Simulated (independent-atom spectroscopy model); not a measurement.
Calculated for a thin film: kinematic factor at the mean atomic weight, Rutherford cross section in the laboratory frame with L'Ecuyer screening, area = atoms × cross section. Energy loss, isotope splitting and nuclear resonances are left out, resolution is ideal, and atoms about as light as the ion give no peak. Conditions: 1.5 MeV ⁴He ions, scattering angle 170°.

Question: Which composition gives this spectrum?

| energy (keV) | relative intensity |
| --- | --- |
| 110 | 1.0 |
| 544 | 28.8 |
| 1097 | 100.0 |
| 1123 | 39.4 |

In this model the signal per atom, relative to the largest, is 0.00658 for the peak at 110, 0.0915 for the peak at 544, 0.845 for the peak at 1097, 1.00 for the peak at 1123.

A. Li₄MnV₃O₈
B. Li₃MnV₄O₁₂
C. Li₃MnV₄O₈
D. Li₅Mn₂V₅O₁₂

Answer: A. Assignments: 110 Li, 544 O, 1097 V, 1123 Mn. Intensity over signal per atom gives Li 1.0/0.00658 ≈ 160, O 28.8/0.0915 ≈ 320, V 100.0/0.845 ≈ 120, Mn 39.4/1.00 ≈ 39, in the ratio 4 : 8 : 3 : 1.
